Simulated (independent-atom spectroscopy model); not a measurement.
V₂CoP₂O₁₀: electron backscattering and penetration

Material: V₂CoP₂O₁₀, density 3.577 g/cm³ (from a DFT-relaxed cell). Monte Carlo simulation with 6000 electron tracks, free-atom Dirac elastic cross sections and the Joy-Luo stopping power; no straggling, secondaries or channelling.

Beam tilt 70° from the normal.

| beam (keV) | backscatter coefficient | mean exit energy / beam energy | depth holding 99 % of tracks (nm) | median deposition depth (nm) | radius holding 90 % of exits (nm) |
| --- | --- | --- | --- | --- | --- |
| 2 | 0.47 | 0.73 | 46 | 9.8 | 35 |
| 15 | 0.49 | 0.77 | 1300 | 320 | 940 |
| 30 | 0.49 | 0.77 | 4200 | 1100 | 3100 |

Run: 1.0 s of CPU time on 1 thread of Intel(R) Xeon(R) Processor @ 2.60GHz (shared host), peak memory 0.87 GiB.
